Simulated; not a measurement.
A sound run on ZnNi (P4/mmm), no spin polarisation (DFT, r2SCAN, PAW with the program's default frozen-core files, scalar-relativistic):

```yaml
crystal:
  lattice:
    - [2.7541809127, 2.7541809127, 0.0]
    - [0.0, 0.0, 3.214]
    - [2.7541809127, -2.7541809127, 0.0]
  atoms:
    - { symbol: Zn, position: [0.5, 0.5, 0.0] }
    - { symbol: Zn, position: [0.0, 0.5, 0.5] }
    - { symbol: Ni, position: [0.0, 0.0, 0.0] }
    - { symbol: Ni, position: [0.5, 0.0, 0.5] }
kpoints:
  mp_grid: { grid: [8, 9, 8] }
scf:
  occupations: { method: fermi_dirac, width: 0.05 }
  lower_state_search: "off"
hamiltonian:
  xc: r2scan
  pseudopotentials: { kind: paw }
output:
  forces: true
  stress: true
  eigenvalues: true
  write_density: true
  write_potential: true
  elf: true
  volumetric_format: npy
```

It converged in 9 iterations. The run has no spin polarisation. Pressure -8.00 GPa.

A copy of this input with one fault was run (output keys and an iteration cap apart), and the program printed:

```
Error: YAML parse error: error: line 7 column 17: `zn` is not an element symbol (H … Og, case-exact)
 --> <input>:7:17
  |
5 |     - [2.7541809127, -2.7541809127, 0.0]
6 |   atoms:
7 |     - { symbol: zn, position: [0.5, 0.5, 0.0] }
  |                 ^ `zn` is not an element symbol (H … Og, case-exact)
8 |     - { symbol: Zn, position: [0.0, 0.5, 0.5] }
9 |     - { symbol: Ni, position: [0.0, 0.0, 0.0] }
  |
```

Task: What kind of fault is it?

Result: It is an unknown element:
```diff
-    - { symbol: Zn, position: [0.5, 0.5, 0.0] }
+    - { symbol: zn, position: [0.5, 0.5, 0.0] }
+  max_iter: 75
```
